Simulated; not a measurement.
According to LDA (plane waves, PAW), Re in the dhcp (α-La type) structure (P6_3/mmc) relaxes to a = 2.738 Å, c = 8.824 Å. Re on 2a has 12 nearest neighbours from 2.71 Å (cuboctahedral); Re on 2c has 12 nearest neighbours from 2.71 Å (anticuboctahedral).

Electronic character: metallic (no gap).

The workflow started from a Materials Project entry (that database holds measured and hypothetical structures alike). Its sites differ from those of the usual phase in this space group: another stacking or structure type. The LDA relaxation kept the symmetry of its start; its stability against distortions is not shown here. The run is not spin-polarised. Axis ratios of metals converge slowly with the k-mesh, so a and c are less sure than the volume. Spin–orbit coupling is left out wherever it is not named.

Potentials: the later of the program's two PAW sets.
